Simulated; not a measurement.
## NiPt (P4/mmm) at 3 levels of theory

One geometry, relaxed with PBE; plane waves with PAW potentials, scalar-relativistic unless the row names spin-orbit coupling. Gaps are the least over mesh and band path; pressure is positive in compression.

```cif
data_structure
_symmetry_space_group_name_H-M 'P 1'
_symmetry_Int_Tables_number 1
_cell_length_a 2.7203
_cell_length_b 2.7203
_cell_length_c 3.6262
_cell_angle_alpha 90.000
_cell_angle_beta 90.000
_cell_angle_gamma 90.000
_cell_volume 26.83
loop_
_atom_site_label
_atom_site_type_symbol
_atom_site_fract_x
_atom_site_fract_y
_atom_site_fract_z
_atom_site_occupancy
Ni1 Ni 0.00000 0.00000 0.00000 1
Pt1 Pt 0.50000 0.50000 0.50000 1
```

```json
{"level": "PBE", "cutoff (eV)": "420", "k mesh": "20×20×16", "gap (eV)": "0", "pressure (GPa)": "0.0", "largest moment (μB)": "0.77"}
{"level": "r2SCAN", "cutoff (eV)": "500", "k mesh": "20×20×16", "gap (eV)": "0", "pressure (GPa)": "-4.9", "largest moment (μB)": "0.99"}
{"level": "PBE with spin-orbit coupling", "cutoff (eV)": "420", "k mesh": "20×20×16", "gap (eV)": "0", "pressure (GPa)": "-0.5", "largest moment (μB)": "0.67"}
```

The state reached may not be the lowest one. Spin-orbit coupling matters for the bands of heavy elements and enters only rows that name it.

It was reached by relaxing an invented guess, and it needn't be the stable form of this composition.

Time and hardware: 4 of the runs behind this (inputs of 2 atoms) took 62 s to 3.2 min of wall time each, on one thread of Intel Xeon Gold 6455B (Sapphire Rapids). Of these: PBE cell relaxation, 2.4 min; r2SCAN single point, 2.5 min; PBE single point with spin-orbit coupling, 3.2 min. Each time covers all that its run computed. The hosts were shared, so the times are rough. The program was a development build.
